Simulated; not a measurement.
A geometry of ZnCu away from equilibrium: step 2 of the relaxation of a relaxed ZnCu cell displaced along its unstable phonon at q = (½, ½, 0) of its primitive reciprocal cell (87i cm⁻¹), largest move 0.15 Å. These are PBE (plane waves to 420 eV, PAW, scalar-relativistic) values and carry that method's errors. Γ-centred k-mesh 7×14×14 on the run's cell (coarser than for final values), Fermi–Dirac smearing 0.05 eV.

```
ZnCu
1.0
   -2.53006     4.34171     5.12873
    0.00000     0.00000     5.12873
    1.28501     2.18262    -2.56436
Cu Zn
2 2
Direct
  0.00000   0.04114   0.00000
  0.50000   0.95886   0.00000
  0.00000   0.54247   0.00000
  0.50000   0.45753   0.00000
```

### Question
Predict the force on each atom, in eV/Å.

### Answer
| atom | Fx | Fy | Fz |
|---|---|---|---|
| Cu1 | 0.00 | 0.00 | 0.31 |
| Cu2 | 0.00 | 0.00 | -0.31 |
| Zn3 | 0.00 | 0.00 | 0.33 |
| Zn4 | 0.00 | 0.00 | -0.33 |

### Question
What is the pressure?

### Answer
-0.8 GPa, compression positive.

### Question
How much energy per atom can still be gained by relaxing?

### Answer
0.17 eV/atom; the path ends in I4₁/amd (No. 141).

No spin polarisation in the result.

The run could not lose the symmetry of its start: the end is stationary, and may be a saddle point rather than a minimum.

The end of the path is a generated cell of ZnCu: the first start was made by placing the elements on the sites of a structure type, and the end was not matched to a known phase here, so it may be hypothetical. Known forms of ZnCu include space group No. 221.
